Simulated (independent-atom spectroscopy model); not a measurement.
**Rb₂TaCuS₄: photoelectron survey**

Material: Rb₂TaCuS₄, density 4.003 g/cm³ (from a cell in the Crystallography Open Database). Peak areas are calculated for a homogeneous solid (computed cross sections, dipole angular factors, TPP-2M paths, tabulated binding energies of the elements, no chemical shifts). The TPP-2M gap parameter is set to 0, which shortens the paths if the solid is an insulator. Listed are full shells bound by more than 14 eV, with kinetic energy above 150 eV and area above 1 % of the strongest (a doublet is listed only if both partners pass the cuts on binding and kinetic energy, and then whole if its stronger partner passes 1 %); Auger lines and the 2s levels of N, O and F are left out, and shallow levels are bands in real solids.

Conditions: photon energy 1253.6 eV, 60° between source and analyser.

Peaks as binding energy (eV) (assignment, relative intensity): 15.3 (Rb 4p3/2, 11.1), 16.3 (Rb 4p1/2, 5.7), 21.6 (Ta 4f7/2, 74.0), 23.5 (Ta 4f5/2, 58.1), 30.5 (Rb 4s, 6.5), 32.7 (Ta 5p3/2, 9.2), 42.2 (Ta 5p1/2, 4.0), 69.7 (Ta 5s, 4.4), 75.1 (Cu 3p3/2, 22.2), 77.3 (Cu 3p1/2, 11.5), 112.0 (Rb 3d5/2, 73.7), 113.0 (Rb 3d3/2, 50.6), 122.5 (Cu 3s, 11.8), 162.5 (S 2p3/2, 62.0), 163.6 (S 2p1/2, 31.6), 226.4 (Ta 4d5/2, 100.0), 230.9 (S 2s, 69.0), 237.9 (Ta 4d3/2, 67.6), 239.1 (Rb 3p3/2, 92.6), 248.7 (Rb 3p1/2, 47.1), 326.7 (Rb 3s, 37.2), 400.9 (Ta 4p3/2, 45.4), 463.4 (Ta 4p1/2, 16.8), 563.4 (Ta 4s, 14.1), 932.7 (Cu 2p3/2, 89.2), 952.3 (Cu 2p1/2, 43.9), 1096.7 (Cu 2s, 17.1).
